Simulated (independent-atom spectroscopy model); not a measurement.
Simulated: refractive index n = 1 − δ + i β from Henke atomic scattering factors, independent atoms; the tables cover 30 eV to 30 keV.

The intended calculation: ErMnO₃, density 7.39 g/cm³, photon energy 5414.7 eV.

Question: This was typed. What does the program do?

```yaml
formula: Er3MnO
density: 7.39   # g/cm3
photon_energy: 5414.7   # eV
```

Answer: It runs and returns δ = 4.060e-05, β = 4.305e-06. The atom counts were typed in reverse order, Er₃MnO for ErMnO₃. The sound input gives δ = 4.309e-05 and β = 3.292e-06.
